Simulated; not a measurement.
NiRuN2:
```yaml
crystal:
  lattice:
    - [1.38017, 0.79684, 6.08903]
    - [-1.38017, 0.79684, 6.08903]
    - [0.00000, -1.59368, 6.08903]
  atoms:
    - { symbol: Ru, position: [0.50000, 0.50000, 0.50000] }
    - { symbol: Ni, position: [0.00000, 0.00000, 0.00000] }
    - { symbol: N, position: [0.90304, 0.90304, 0.90304] }
    - { symbol: N, position: [0.09696, 0.09696, 0.09696] }
```

Relaxed with PBEsol. Special points in fractions of this cell's reciprocal vectors: Γ (0.000, 0.000, 0.000); T (0.500, 0.500, 0.500); H2 (0.822, 0.178, 0.500); H0 (0.500, -0.178, 0.178); L (0.500, 0.000, 0.000); S0 (0.339, -0.339, 0.000); S2 (0.661, 0.000, 0.339); F (0.500, 0.000, 0.500).

### Question
List the band energies nearest the Fermi level at these points for PBEsol in a plane-wave PAW code.

### Answer
In eV from the Fermi level; about four levels below and three above (degenerate sets whole), none deeper than 8.9 eV; … stands for higher levels left out; points with the same levels are listed once.

```tsv
k	below	above
Γ ↑	-1.38 -1.38 -0.72 -0.72	3.86 3.86 …
T ↑	-2.14 -2.14 -1.44 -1.44 -1.28	0.48 0.48 3.34 3.34
H2 ↑	-1.51 -1.12 -0.70 -0.27	0.38 1.00 3.60
L ↑	-1.15 -0.39 -0.11 -0.07	0.66 0.69 3.35
S0 ↑	-1.49 -1.04 -0.88 -0.08	0.29 1.00 3.65
F ↑	-1.80 -1.63 -0.39 -0.06	0.35 1.46 3.43
Γ ↓	-1.37 -1.37 -0.70 -0.70	3.89 3.89 …
T ↓	-2.10 -2.10 -1.43 -1.43 -1.25	0.50 0.50 3.37 3.37
H2 ↓	-1.51 -1.11 -0.68 -0.24	0.42 1.02 3.62
L ↓	-1.14 -0.39 -0.09 0.00	0.67 0.73 3.37
S0 ↓	-1.48 -1.03 -0.86 -0.05	0.33 1.03 3.68
F ↓	-1.79 -1.79 -1.62 -0.38	0.00 0.36 1.50
```

Space group R-3m. The start of the workflow was typed in or built on a structure type; neither database checked (COD, Materials Project) lists it. Whether it is the stable phase at ambient conditions was not checked. Symmetry was held in the PBEsol relaxation; whether a distortion lowers the energy is not shown. The run is spin-polarised and keeps a small net moment of 0.09 μB per cell, hence the slight differences between ↑ and ↓ levels; whether this is the lowest magnetic state was not shown. Other orbital occupations within this spin state were not tried. Scalar-relativistic: spin–orbit coupling is off unless named, which matters more the heavier the elements.

Potentials: the later of the program's two PAW sets.
